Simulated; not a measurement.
LaOF in space group P4/nmm (No. 129; La on 2c, O on 2b, F on 2a) at seven volumes, HSE06 in a plane-wave PAW code, shape and atoms relaxed at each. One row is withheld.

```tsv
V (Å³/atom)	P (GPa)
14.647	?
15.130	7.98
15.612	3.66
16.095	0.01
16.578	-3.08
17.061	-5.71
17.544	-7.91
```

Question: Fit the shown pressures and predict the withheld one.

Answer: P = (3/2)B₀(x^(7/2) − x^(5/2))[1 + (3/4)(B′ − 4)(x − 1)] with x = (V₀/V)^(2/3). Least squares on the six rows gives V₀ = 16.096 Å³/atom, B₀ = 112 GPa, B′ = 4.58. At V = 14.647, x = 1.0649 and P = 13.12 GPa. The run itself gave 13.08 GPa.

The first step of the workflow began from a Materials Project structure, measured or hypothetical; the Crystallography Open Database copy checked does not list it. COD files the formula under space group No. 166, so this cell is another polymorph or a model. Its standing as an ambient phase is unchecked. The HSE06 relaxation kept the symmetry of its start; whether a distortion lowers the energy is not shown. Spin–orbit coupling is left out wherever it is not named.

Potentials: the later of the program's two PAW sets.
